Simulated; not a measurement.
A starting guess for TiPt3:

```yaml
crystal:
  lattice:
    - [3.89700, 0.00000, 0.00000]
    - [0.00000, 3.89700, 0.00000]
    - [0.00000, 0.00000, 3.89700]
  atoms:
    - { symbol: Ti, position: [0.00000, 0.00000, 0.00000] }
    - { symbol: Pt, position: [0.00000, 0.50000, 0.50000] }
    - { symbol: Pt, position: [0.50000, 0.00000, 0.50000] }
    - { symbol: Pt, position: [0.50000, 0.50000, 0.00000] }
```

Q: What pressure does DFT-r²SCAN with PAW potentials find here?

A: 4.9 GPa.

Q: Cell and atoms are relaxed under the start's symmetry. What changes?

A: The volume grows by 1.8 % and the energy changes by -4 meV/atom; space group Pm-3m. Structure at the end of this first relaxation, on a coarse k-mesh:
```yaml
crystal:
  lattice:
    - [3.92085, 0.00000, 0.00000]
    - [0.00000, 3.92085, 0.00000]
    - [0.00000, 0.00000, 3.92085]
  atoms:
    - { symbol: Ti, position: [0.00000, 0.00000, 0.00000] }
    - { symbol: Pt, position: [0.00000, 0.50000, 0.50000] }
    - { symbol: Pt, position: [0.50000, 0.00000, 0.50000] }
    - { symbol: Pt, position: [0.50000, 0.50000, 0.00000] }
```

The cell was relaxed with r²SCAN under the symmetry of its start. The run is not spin-polarised. Scalar-relativistic: spin–orbit coupling is off unless named, which matters more the heavier the elements.

Potentials: the later of the program's two PAW sets.
